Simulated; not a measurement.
BP (zinc blende, F-43m) at seven volumes, PBE in a plane-wave PAW code, scaled uniformly. One row is withheld.

```json
[
 {"V (Å³/atom)": "10.702", "P (GPa)": "18.28", "gap on the k-mesh (eV)": "1.12"},
 {"V (Å³/atom)": "11.055", "P (GPa)": "11.29", "gap on the k-mesh (eV)": "1.17"},
 {"V (Å³/atom)": "11.407", "P (GPa)": "5.25", "gap on the k-mesh (eV)": "1.21"},
 {"V (Å³/atom)": "11.760", "P (GPa)": "0.02", "gap on the k-mesh (eV)": "1.25"},
 {"V (Å³/atom)": "12.113", "P (GPa)": "-4.51", "gap on the k-mesh (eV)": "1.29"},
 {"V (Å³/atom)": "12.466", "P (GPa)": "?", "gap on the k-mesh (eV)": "?"},
 {"V (Å³/atom)": "12.819", "P (GPa)": "-11.81", "gap on the k-mesh (eV)": "1.36"}
]
```

### Question
Fit the shown pressures and predict the withheld one.

### Answer
P = (3/2)B₀(x^(7/2) − x^(5/2))[1 + (3/4)(B′ − 4)(x − 1)] with x = (V₀/V)^(2/3). Least squares on the six rows gives V₀ = 11.762 Å³/atom, B₀ = 162 GPa, B′ = 3.82. At V = 12.466, x = 0.9620 and P = -8.43 GPa. The run itself gave -8.43 GPa.

### Question
Do the same for the gap.

### Answer
A parabola in y = ln(V/V₀) gives E_g = 1.25 + (1.3)y + (-1)y² eV, with coefficients rounded here; the unrounded fit gives 1.33 eV at y = 0.0581. The run gave 1.33 eV.

The PBE relaxation kept the symmetry of its start.

Potentials: the earlier of the program's two PAW sets.
